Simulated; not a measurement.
# How far is this GaAs3 from the hull?

The calculation used DFT PBE, scalar-relativistic, plane waves, PAW. Settings: cutoff 420 eV, Γ-centred meshes spaced at most about 0.3 Å⁻¹, and about 0.25 Å⁻¹ or finer for metals (2π included), Gaussian smearing. No spin polarisation.

Formation energies are uncorrected and refer to the elements' standard structures at the same level.

Temperature and zero-point effects are left out. No dispersion correction is applied, so the spacing and binding between layers, chains or molecules are poorly described (GaAs3 P4mm). The reference form of As is held partly by dispersion forces, which this level lacks.

The competitors are the elements and 2 reference phases of this chemical system (from databases or known types: Ga3As, GaAs), relaxed at the same level; other known phases may be missing.

The candidate was reached from: random cell.

```cif
data_structure
_symmetry_space_group_name_H-M 'P 1'
_symmetry_Int_Tables_number 1
_cell_length_a 4.6437
_cell_length_b 4.6437
_cell_length_c 3.8100
_cell_angle_alpha 90.000
_cell_angle_beta 90.000
_cell_angle_gamma 90.000
_cell_volume 82.16
loop_
_atom_site_label
_atom_site_type_symbol
_atom_site_fract_x
_atom_site_fract_y
_atom_site_fract_z
_atom_site_occupancy
Ga1 Ga 0.00000 0.00000 0.64241 1
As1 As 0.50000 0.00000 0.02633 1
As2 As 0.00000 0.50000 0.02633 1
As3 As 0.50000 0.50000 0.35836 1
```

The lowest competing mixture at this composition:

```csv
phase,space group,source,share of atoms,ΔE_f (eV/atom)
As,-,element,0.5000,-0.0010
GaAs,F-43m (No. 216),COD,0.5000,-0.352
```

The lowest database cell of As (-0.0010) lies slightly below the reference, hence the non-zero entry.

Task: What are the hull's energy here, the candidate's formation energy and its margin?

Result: The hull lies at -0.176 eV/atom, the weighted sum of the last column. The candidate has 0.249 eV/atom, which is 0.42 eV/atom above it (0.43 eV/atom from unrounded values). The candidate matches no cell in the subsets of the Crystallography Open Database and the Materials Project at hand. A phase this far over the hull is unlikely to be made.
